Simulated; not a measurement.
Given:

Yb (fcc (Cu type), Fm-3m), a = 5.222 Å, b = 5.222 Å, c = 5.222 Å, α = 90.00°, β = 90.00°, γ = 90.00°; the cell used has 1 atom.

This is the PBE-relaxed structure.

Q: All from the unnamed program at the PBE level (PAW), unless another level is named. Give the Hill bulk and shear moduli.

A: 18.4 and 10.6 GPa.

Q: Predict the elastic constants (relaxed ions, GPa).

A: C11 = 23.2, C12 = 16.0, C44 = 21.0.

Symmetry was held in the PBE relaxation. The workflow began spin-polarised and lost its moments. The 4f shell is in the valence. No Hubbard U is applied. As this level gives no gap, shear constants depend on the k-mesh and smearing (Fermi–Dirac, 0.1 eV here). Scalar-relativistic: spin–orbit coupling is off unless named, which matters more the heavier the elements.

Potentials: the later of the program's two PAW sets.
